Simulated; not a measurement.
ScMo3C:
```yaml
crystal:
  lattice:
    - [4.21706, 0.00000, 0.00000]
    - [0.00000, 4.21706, 0.00000]
    - [0.00000, 0.00000, 4.21706]
  atoms:
    - { symbol: Sc, position: [0.00000, 0.00000, 0.00000] }
    - { symbol: Mo, position: [0.00000, 0.50000, 0.50000] }
    - { symbol: Mo, position: [0.50000, 0.00000, 0.50000] }
    - { symbol: Mo, position: [0.50000, 0.50000, 0.00000] }
    - { symbol: C, position: [0.50000, 0.50000, 0.50000] }
```

Relaxed with r²SCAN. Special points in fractions of this cell's reciprocal vectors: Γ (0.000, 0.000, 0.000); X (0.000, 0.500, 0.000); M (0.500, 0.500, 0.000); R (0.500, 0.500, 0.500).

Task: List the band energies nearest the Fermi level at these points for r²SCAN with spin–orbit coupling (plane waves, PAW).

Result: In eV from the Fermi level; about four levels below and three above (degenerate sets whole), none deeper than 8.9 eV; points with the same levels are listed once.

```tsv
k	below	above
Γ	-0.23 -0.23 -0.23 -0.23 -0.13 -0.13	1.28 1.28 1.28 1.28
X	-1.41 -1.41 -0.24 -0.24	0.75 0.75 0.83 0.83
M	-1.02 -1.02 -0.89 -0.89	0.05 0.05 0.33 0.33
R	-1.03 -1.03 -1.03 -1.03 -0.92 -0.92	0.44 0.44 0.44 0.44
```

Space group Pm-3m (anti-perovskite). The start of the workflow was typed in or built on a structure type; neither database checked (COD, Materials Project) lists it. Whether it is the stable phase at ambient conditions was not checked. The cell was relaxed with r²SCAN under the symmetry of its start; its stability against distortions is not shown here. No spin polarisation was allowed.

Potentials: the earlier of the program's two PAW sets. The files were generated under PBE; for other functionals the program regenerates the frozen cores, and for LDA and PBEsol the local potential too.
